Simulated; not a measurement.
A generated cell, not matched to a known phase here, of ZnBr: F-43m (No. 216), cF8, zinc blende type; a = 6.2926 Å, b = 6.2926 Å, c = 6.2926 Å, α = 90.00°, β = 90.00°, γ = 90.00°; Br 4d (0.750, 0.750, 0.750); Zn 4a (0.000, 0.000, 0.000). These are PBEsol (plane waves to 420 eV, PAW, scalar-relativistic) values and carry that method's errors. Element references, the lowest calculated here: Zn (P6₃/mmc), Br (Cmce).

Give the formation energy of this F-43m form of ZnBr from the elements at the level PBEsol.

0.03 eV/atom.

No anion corrections, zero temperature, no zero-point energy. The value compares ZnBr with the elements only: against zinc and the stable bromide ZnBr₂, which is not included here, it is far less stable than this small number suggests. Values are rounded to 0.01 eV/atom. Not shown to be the ambient phase of their composition (a lower form may be missing, and a cell relaxed within its start's symmetry can be a saddle point): ZnBr (F-43m). The compounds carry no spin polarisation. The relaxed primitive cell holds an odd number of electrons. A magnetic state may lie lower.
